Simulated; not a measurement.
# Energy ranking of RbPd structures

These are results of DFT PBE, scalar-relativistic, plane waves, PAW, not measurements. Settings: cutoff 420 eV, Γ-centred meshes spaced at most about 0.3 Å⁻¹, and about 0.25 Å⁻¹ or finer for metals (2π included), Gaussian smearing. No spin polarisation.

Formation energies are uncorrected and refer to the elements' standard structures at the same level.

Temperature and zero-point effects are left out. The comparison covers the computed candidates alone.

Invented guesses were relaxed alike, and ends that match in structure were merged. ΔE counts from the first row. Coordination counts all near atoms (those within 1.25 times the shortest distance at each site). The ends were matched against large subsets of the Crystallography Open Database and the Materials Project, so a missing match doesn't prove that a structure is unreported.

| # | reached from | type and space group | atoms | Å³/atom | coordination | ΔE (meV/atom) | gap on mesh (eV) | in databases |
| --- | --- | --- | --- | --- | --- | --- | --- | --- |
| 1 | a relaxed cell, shaken at random and relaxed again | CrB, Cmcm (No. 63) | 4 | 35.7 | Rb 9, Pd 2 | 0 | 0.00 | no match |
| 2 | close-packed layers stacked AB | P-6m2 (No. 187) | 2 | 27.3 | Rb 12, Pd 12 | 341 | 0.00 | no match |
| 3 | random cell | rock salt, Fm-3m (No. 225) | 2 | 37.4 | Rb 6, Pd 6 | 522 | 0.00 | no match |
| 4 | GaSb type (F-43m) | zinc blende, F-43m (No. 216) | 2 | 48.0 | Rb 4, Pd 4 | 678 | 0.00 | no match |

The lowest: Space group Cmcm (No. 63), orthorhombic, a = 5.280 Å, b = 11.334 Å, c = 4.773 Å. Around Rb lie 3 Pd at 3.39–3.54 Å, 4 Pd at 3.75 Å, 6 Rb at 4.08–4.27 Å and 2 Rb at 4.77 Å; Pd is surrounded by 2 Pd at 2.57 Å, 3 Rb at 3.39–3.54 Å and 4 Rb at 3.75 Å. Its energy over the elements is +0.12 eV/atom. It can't be a ground state, since the elements alone are lower. An observed structure of this formula, if there is one, may be missing.

```
Rb Pd
1.0
     2.64003   -5.66696    0.00000
     2.64003    5.66696    0.00000
     0.00000    0.00000    4.77331
Rb Pd
2 2
Direct
  0.64572 0.35429 0.75000
  0.35429 0.64572 0.25000
  0.95824 0.04176 0.75000
  0.04176 0.95824 0.25000
```

The second: Space group P-6m2 (No. 187), hexagonal, a = 3.446 Å, c = 5.319 Å. Rb has 6 Pd at 3.32 Å and 6 Rb at 3.45 Å; Pd has 6 Rb at 3.32 Å and 6 Pd at 3.45 Å. Counting all near atoms, the first has Rb 9, Pd 2 and the second has Rb 12, Pd 12. Shaken at random and relaxed again, row 2 falls into row 1, 0.34 eV/atom lower, so it is a saddle point or a shallow minimum. Cells without such a test can be saddle points.

```cif
data_structure
_symmetry_space_group_name_H-M 'P-6m2'
_symmetry_Int_Tables_number 187
_cell_length_a 3.4459
_cell_length_b 3.4459
_cell_length_c 5.3186
_cell_angle_alpha 90.000
_cell_angle_beta 90.000
_cell_angle_gamma 120.000
_cell_volume 54.69
loop_
_atom_site_label
_atom_site_type_symbol
_atom_site_symmetry_multiplicity
_atom_site_Wyckoff_symbol
_atom_site_fract_x
_atom_site_fract_y
_atom_site_fract_z
_atom_site_occupancy
Rb1 Rb 1 b 0.00000 0.00000 0.50000 1
Pd1 Pd 1 e 0.66667 0.33333 0.00000 1
```

Some structure types and database cells were kept out of the candidates from the start, so a known form may be missing.
